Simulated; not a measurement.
Input file for the program:

Input:
```yaml
crystal:
  lattice:
    - [4.4733443088, 0.0, 0.0]
    - [0.0, 4.4733443088, 0.0]
    - [0.0, 0.0, 3.1518978763]
  atoms:
    - { symbol: Ir, position: [0.0, 0.0, 0.0] }
    - { symbol: Ir, position: [0.5, 0.5, 0.5] }
    - { symbol: O, position: [0.3087817824, 0.3087817824, 0.0] }
    - { symbol: O, position: [0.8087817824, 0.1912182176, 0.5] }
    - { symbol: O, position: [0.1912182176, 0.8087817824, 0.5] }
    - { symbol: O, position: [0.6912182176, 0.6912182176, 0.0] }
kpoints:
  mp_grid: { grid: [9, 9, 13] }
basis: { xc_grid: 2 }
hamiltonian:
  xc: pbesol
  pseudopotentials: { kind: paw }
scf:
  occupations: { method: gaussian, width: 0.05 }
relax:
  f_tol: 0.002
  max_steps: 60
  cell: { stress_tol: 0.03 }
output: { eigenvalues: true }
```

Output (shortened):

```
Pseudopotential: Ir, paw, valence charge 17
Pseudopotential: O, paw, valence charge 6
Functional definition: PBEsol
Crystal: 6 atoms, lattice volume = 63.072 Å³
Basis set: ecut = 420 eV, 1243 PW (Γ), exchange–correlation on 60×60×48 points (8 copies of the dense FFT grid, shifted against one another)
Bands: 35, of which v1, the nominal top of the filled ones, is band 29 counted from 1 (28 counted from 0)
Symmetry: 16 space group operations
Space group: P42/mnm (ITA 136), of the structure as read, at distance tolerance 4.0e-5 Å
k-points: 105 of 1053
SCF iter   1: F=—  HF=-25836.558197 eV  |F-HF|=—  |Δ(HF+E_count)|=         —  Δρ=1.98e-2  dr2=1.92e-1  ethr=1.77e-3  ⟨swp⟩=5.9  Hψ=13931  notcnv=0  defer=10
preconditioner: auto → LDOS
SCF iter   2: F=—  HF=-25836.522212 eV  |F-HF|=—  |Δ(HF+E_count)|=   3.60e-2  Δρ=1.12e-2  dr2=2.80e-2  ethr=3.31e-4  ⟨swp⟩=2.0  Hψ=7159  notcnv=0  defer=115
SCF iter   3: F=—  HF=-25836.514833 eV  |F-HF|=—  |Δ(HF+E_count)|=   7.38e-3  Δρ=3.87e-3  dr2=7.75e-3  ethr=4.83e-5  ⟨swp⟩=2.0  Hψ=6275  notcnv=0  defer=115
SCF iter   4: F=—  HF=-25836.513402 eV  |F-HF|=—  |Δ(HF+E_count)|=   1.43e-3  Δρ=1.08e-3  dr2=5.78e-4  ethr=1.34e-5  ⟨swp⟩=2.4  Hψ=5756  notcnv=0  defer=115
SCF iter   5: F=—  HF=-25836.513262 eV  |F-HF|=—  |Δ(HF+E_count)|=   1.40e-4  Δρ=1.80e-4  dr2=1.54e-5  ethr=9.96e-7  ⟨swp⟩=2.4  Hψ=5656  notcnv=0  defer=115
SCF iter   6: F=—  HF=-25836.513241 eV  |F-HF|=—  |Δ(HF+E_count)|=   2.08e-5  Δρ=2.53e-5  dr2=1.93e-7  ethr=2.65e-8  ⟨swp⟩=2.3  Hψ=5748  notcnv=0  defer=115
SCF iter   7: F=-25836.513241 eV  HF=-25836.513241 eV  |F-HF|=4.91e-10  |Δ(HF+E_count)|=   1.05e-7  Δρ=4.64e-6  dr2=9.56e-9  ethr=1.72e-10  ⟨swp⟩=8.5  Hψ=14114  notcnv=0
SCF 1 converged in 7 iterations: F = -25836.513241 eV  dr2 = 9.56e-9
relax step   1: F+E_penalty+E_count = -25836.51324101 eV  Δ(F+E_penalty+E_count) = +0.000e0 eV  max|allowed force component| = 5.752e-3 eV/Å  Δτ_max = 0.0000 Å  P = -0.008 GPa  Ω = 63.072 Å³  (7 SCF iters, dr2 threshold 1.00e-7 eV, accepted)
Crystal: 6 atoms, lattice volume = 63.053 Å³
iter 1 solved again at ethr=3.65e-8 eV; its pass at ethr=3.10e-3 eV (dr2=2.12e-5 eV) is discarded
SCF iter   1: F=—  HF=-25836.513455 eV  |F-HF|=—  |Δ(HF+E_count)|=         —  Δρ=4.41e-4  dr2=4.26e-5  ethr=3.65e-8  ⟨swp⟩=3.0  Hψ=17475  notcnv=0
preconditioner: auto → LDOS
SCF iter   2: F=—  HF=-25836.513442 eV  |F-HF|=—  |Δ(HF+E_count)|=   1.28e-5  Δρ=1.96e-4  dr2=1.56e-5  ethr=3.65e-8  ⟨swp⟩=2.0  Hψ=6723  notcnv=0
SCF iter   3: F=—  HF=-25836.513436 eV  |F-HF|=—  |Δ(HF+E_count)|=   6.38e-6  Δρ=3.02e-5  dr2=2.35e-7  ethr=2.59e-8  ⟨swp⟩=2.0  Hψ=6294  notcnv=0
SCF iter   4: F=-25836.513436 eV  HF=-25836.513436 eV  |F-HF|=1.44e-8  |Δ(HF+E_count)|=   4.88e-8  Δρ=6.46e-6  dr2=1.87e-8  ethr=3.75e-10  ⟨swp⟩=4.5  Hψ=12762  notcnv=0
SCF 2 converged in 4 iterations: F = -25836.513436 eV  dr2 = 1.87e-8
relax step   2: F+E_penalty+E_count = -25836.51343569 eV  Δ(F+E_penalty+E_count) = -1.947e-4 eV  max|allowed force component| = 1.394e-3 eV/Å  Δτ_max = 0.0012 Å  P = -0.019 GPa  Ω = 63.053 Å³  energy of the carried Pulay correction = +9.552e-5 eV  (4 SCF …
Crystal: 6 atoms, lattice volume = 63.054 Å³
iter 1 solved again at ethr=1.46e-9 eV; its pass at ethr=3.10e-3 eV (dr2=8.48e-7 eV) is discarded
SCF iter   1: F=—  HF=-25836.513448 eV  |F-HF|=—  |Δ(HF+E_count)|=         —  Δρ=8.38e-5  dr2=1.60e-6  ethr=1.46e-9  ⟨swp⟩=3.0  Hψ=16645  notcnv=0
preconditioner: auto → LDOS
SCF iter   2: F=—  HF=-25836.513438 eV  |F-HF|=—  |Δ(HF+E_count)|=   9.99e-6  Δρ=3.82e-5  dr2=5.77e-7  ethr=1.46e-9  ⟨swp⟩=2.0  Hψ=6724  notcnv=0
SCF iter   3: F=-25836.513438 eV  HF=-25836.513438 eV  |F-HF|=4.02e-9  |Δ(HF+E_count)|=   2.37e-7  Δρ=5.14e-6  dr2=7.74e-9  ethr=4.10e-11  ⟨swp⟩=3.3  Hψ=16390  notcnv=0
SCF 3 converged in 3 iterations: F = -25836.513438 eV  dr2 = 7.74e-9
relax step   3: F+E_penalty+E_count = -25836.51343758 eV  Δ(F+E_penalty+E_count) = -1.891e-6 eV  max|allowed force component| = 1.039e-5 eV/Å  Δτ_max = 0.0002 Å  P = -0.004 GPa  Ω = 63.054 Å³  energy of the carried Pulay correction = +9.107e-5 eV  (3 SCF …
Crystal: 6 atoms, lattice volume = 63.054 Å³
iter 1 solved again at ethr=4.96e-8 eV; its pass at ethr=3.10e-3 eV (dr2=2.87e-5 eV) is discarded
SCF iter   1: F=—  HF=-25836.513300 eV  |F-HF|=—  |Δ(HF+E_count)|=         —  Δρ=1.25e-5  dr2=1.93e-8  ethr=4.96e-8  ⟨swp⟩=3.7  Hψ=24262  notcnv=0
preconditioner: auto → LDOS
SCF iter   2: F=—  HF=-25836.513289 eV  |F-HF|=—  |Δ(HF+E_count)|=   1.15e-5  Δρ=5.67e-6  dr2=1.15e-8  ethr=3.33e-11  ⟨swp⟩=2.6  Hψ=7085  notcnv=0
SCF iter   3: F=—  HF=-25836.513289 eV  |F-HF|=—  |Δ(HF+E_count)|=   3.32e-9  Δρ=1.38e-6  dr2=4.43e-10  ethr=1.98e-11  ⟨swp⟩=2.2  Hψ=5768  notcnv=0
SCF iter   4: F=—  HF=-25836.513289 eV  |F-HF|=—  |Δ(HF+E_count)|=  4.00e-11  Δρ=4.58e-7  dr2=1.01e-10  ethr=1.00e-12  ⟨swp⟩=2.5  Hψ=6290  notcnv=0
SCF iter   5: F=-25836.513289 eV  HF=-25836.513289 eV  |F-HF|=1.82e-11  |Δ(HF+E_count)|=  2.91e-11  Δρ=2.02e-7  dr2=2.07e-11  ethr=1.00e-12  ⟨swp⟩=4.9  Hψ=16729  notcnv=0
SCF 4 converged in 5 iterations: F = -25836.513289 eV  dr2 = 2.07e-11
relax step   4: F+E_penalty+E_count = -25836.51328888 eV  Δ(F+E_penalty+E_count) = +1.487e-4 eV  max|allowed force component| = 4.405e-7 eV/Å  Δτ_max = 0.0000 Å  P = -0.007 GPa  Ω = 63.054 Å³  stress off target by 3.76e-2 GPa  SCF on the basis re-selected at …
basis re-selected at this cell: Δ(F+E_penalty+E_count) = +1.487e-4 eV, ΔP = -0.003 GPa vs the last step
Crystal: 6 atoms, lattice volume = 63.054 Å³
iter 1 solved again at ethr=1.73e-10 eV; its pass at ethr=3.10e-3 eV (dr2=1.00e-7 eV) is discarded
SCF iter   1: F=—  HF=-25836.513297 eV  |F-HF|=—  |Δ(HF+E_count)|=         —  Δρ=2.87e-5  dr2=1.88e-7  ethr=1.73e-10  ⟨swp⟩=3.0  Hψ=16714  notcnv=0
preconditioner: auto → LDOS
SCF iter   2: F=—  HF=-25836.513287 eV  |F-HF|=—  |Δ(HF+E_count)|=   1.02e-5  Δρ=1.29e-5  dr2=6.52e-8  ethr=1.73e-10  ⟨swp⟩=2.0  Hψ=6724  notcnv=0
SCF iter   3: F=-25836.513287 eV  HF=-25836.513287 eV  |F-HF|=5.64e-10  |Δ(HF+E_count)|=   2.61e-8  Δρ=2.01e-6  dr2=1.12e-9  ethr=6.10e-12  ⟨swp⟩=3.2  Hψ=15585  notcnv=0
SCF 5 converged in 3 iterations: F = -25836.513287 eV  dr2 = 1.12e-9
relax step   5: F+E_penalty+E_count = -25836.51328707 eV  Δ(F+E_penalty+E_count) = +1.807e-6 eV  max|allowed force component| = 2.145e-4 eV/Å  Δτ_max = 0.0001 Å  P =  0.000 GPa  Ω = 63.054 Å³  energy of the carried Pulay correction = -2.550e-6 eV  (3 SCF …
Crystal: 6 atoms, lattice volume = 63.054 Å³
iter 1 solved again at ethr=5.00e-8 eV; its pass at ethr=3.10e-3 eV (dr2=2.90e-5 eV) is discarded
SCF iter   1: F=—  HF=-25836.513311 eV  |F-HF|=—  |Δ(HF+E_count)|=         —  Δρ=2.47e-6  dr2=1.17e-9  ethr=5.00e-8  ⟨swp⟩=3.7  Hψ=24245  notcnv=0
preconditioner: auto → LDOS
SCF iter   2: F=—  HF=-25836.513298 eV  |F-HF|=—  |Δ(HF+E_count)|=   1.28e-5  Δρ=2.55e-6  dr2=1.30e-9  ethr=2.02e-12  ⟨swp⟩=3.4  Hψ=9444  notcnv=0
SCF iter   3: F=—  HF=-25836.513298 eV  |F-HF|=—  |Δ(HF+E_count)|=  2.07e-10  Δρ=1.02e-6  dr2=2.01e-10  ethr=2.02e-12  ⟨swp⟩=1.5  Hψ=4688  notcnv=0
SCF iter   4: F=—  HF=-25836.513298 eV  |F-HF|=—  |Δ(HF+E_count)|=  1.82e-11  Δρ=5.99e-7  dr2=7.45e-11  ethr=1.00e-12  ⟨swp⟩=1.4  Hψ=4549  notcnv=0
SCF iter   5: F=-25836.513298 eV  HF=-25836.513298 eV  |F-HF|=0.00e0  |Δ(HF+E_count)|=  7.28e-12  Δρ=1.14e-7  dr2=3.09e-12  ethr=1.00e-12  ⟨swp⟩=4.8  Hψ=16587  notcnv=0
SCF 6 converged in 5 iterations: F = -25836.513298 eV  dr2 = 3.09e-12
relax step   6: F+E_penalty+E_count = -25836.51329782 eV  Δ(F+E_penalty+E_count) = -1.074e-5 eV  max|allowed force component| = 2.152e-4 eV/Å  Δτ_max = 0.0000 Å  P =  0.000 GPa  Ω = 63.054 Å³  stress off target by 2.89e-3 GPa  SCF on the basis re-selected at …
basis re-selected at this cell: Δ(F+E_penalty+E_count) = -1.074e-5 eV, ΔP = +0.000 GPa vs the last step
the relaxation is at rest under the 16 symmetry operations that the run kept from its start: a minimum is not shown …
SCF converged after 5 iterations
Stability not checked: this state was not tested for a lower state beside it, because too few of the mixer's solves of this state at the end of the SCF gave a …
Free energy (F): -25836.513298 eV
Harris-Foulkes:  -25836.513298 eV  (|F-HF|=0.00e0)
Internal energy: -25836.509271 eV  (E = F + TS)
E sigma→0 (E₀):  -25836.511284 eV
Entropy (-TS):   -0.004027 eV (-0.671 meV/atom)
Fermi energy:    14.701001 eV
--- Per-component energies (eV) ---
  E_band       = -450.666063
  E_kinetic    = 1940.198471
  E_local      = -4413.085043  (includes V_loc(G=0)·N_el)
  E_nonlocal   = 346.685439
  E_hartree    = 1625.890671
  E_xc         = -818.552684
  E_vxc        = -965.770308  (∫ρ·V_xc dr)
  E_paw        = -18786.287517  (= ΣΔE_a)
  E_vpaw       = -610.486076  (= ΣTr[D̂ρ^β])
  E_aug_tail   = 0.010064  (compensation charges beyond the density's cutoff)
  E_ewald      = -5732.040392
  E_core_change = 0.671721  (= ΣΔE_core)
  E_smearing   = -0.004027  (= −TS)
  E_closure    = 0.000000  (closes the sum)
  Σ components = -25836.513298   (vs F -25836.513298, Δ=0.00e0)
  [band-id]    e_kinetic+e_local+e_nonlocal+2·e_hartree+e_vxc+e_vpaw+e_augmentation_tail = -450.666112   (vs E_band -450.666063, Δ=-4.95e-5)
--- Forces (eV/Å), atoms counted from 1 ---
  atom   1  Ir     0.00000000     0.00000000     0.00000000
  atom   2  Ir     0.00000000     0.00000000     0.00000000
  atom   3  O      0.00021516     0.00021516     0.00000000
  atom   4  O      0.00021516    -0.00021516     0.00000000
  atom   5  O     -0.00021516     0.00021516     0.00000000
  atom   6  O     -0.00021516    -0.00021516     0.00000000
  max |Σ_I F_I| component: 5.20e-18 eV/Å
--- Stress (GPa, compression-positive) ---
        0.001242       0.000000       0.000000
        0.000000       0.001242       0.000000
        0.000000       0.000000      -0.002895
  P = ⅓ Tr σ = -0.0001 GPa (-0.001 kbar)
--- Band table (eV; the first three rows and the last of 105) ---
  k-point 0: bands = ["-78.7340", "-78.7323", "-35.7118", "-35.7118", "-35.6170", "-35.5993", "-35.4322", "-35.4322", "-6.6784", "-5.4250", "-4.2388", "-4.2388", "4.5995", "4.8399", "6.4782", "6.4782", "6.5684", "9.3542", "9.6564", "9.6564", "10.9604", …
  k-point 1: bands = ["-78.7338", "-78.7321", "-35.7113", "-35.7113", "-35.6235", "-35.6062", "-35.4313", "-35.4313", "-6.6180", "-5.3901", "-4.2753", "-4.2753", "4.6830", "4.9013", "6.5240", "6.5240", "6.6308", "9.1085", "9.7115", "9.7115", "10.5496", …
  k-point 2: bands = ["-78.7333", "-78.7317", "-35.7098", "-35.7098", "-35.6412", "-35.6256", "-35.4290", "-35.4290", "-6.4450", "-5.2966", "-4.3745", "-4.3745", "4.9263", "5.0759", "6.6531", "6.6531", "6.8166", "8.5254", "9.8063", "9.8501", "9.8501", …
  k-point 104: bands = ["-78.7303", "-78.7303", "-35.7243", "-35.7225", "-35.7031", "-35.7013", "-35.4177", "-35.4177", "-5.1060", "-5.0477", "-4.9364", "-4.8775", "6.1230", "6.2063", "6.5108", "6.5917", "7.0899", "7.3187", "8.8988", "8.9073", "10.1839", …
--- Relaxed structure (4 steps of the walk, 4 accepted, 2 SCFs on fresh bases) ---
  F+E_penalty+E_count = -25836.51329782 eV   max|allowed force component| = 2.152e-4 eV/Å   (the final SCF, on the basis selected at the relaxed cell)
  cell:  # Å, volume = 63.0545 Å³
    - [4.470915236456624, 0.0, 0.0]
    - [0.0, 4.470915236456624, 0.0]
    - [0.0, 0.0, 3.154445460601284]
  atoms:
    - { symbol: Ir, position: [0.0, 0.0, 0.0] }
    - { symbol: Ir, position: [0.5, 0.5, 0.5] }
    - { symbol: O, position: [0.3089198274685496, 0.3089198274685496, 0.0] }
    - { symbol: O, position: [0.8089198274685495, 0.19108017253145032, 0.5] }
    - { symbol: O, position: [0.19108017253145032, 0.8089198274685495, 0.5] }
    - { symbol: O, position: [0.6910801725314506, 0.6910801725314506, 0.0] }
```

Cost: about 60 core-seconds (a rough figure) on shared cores.

Space group P4_2/mnm (rutile). The PBEsol relaxation kept the symmetry of its start. No spin polarisation was allowed. Spin–orbit coupling is left out wherever it is not named.

Potentials: the later of the program's two PAW sets.

The program is a plane-wave DFT code.
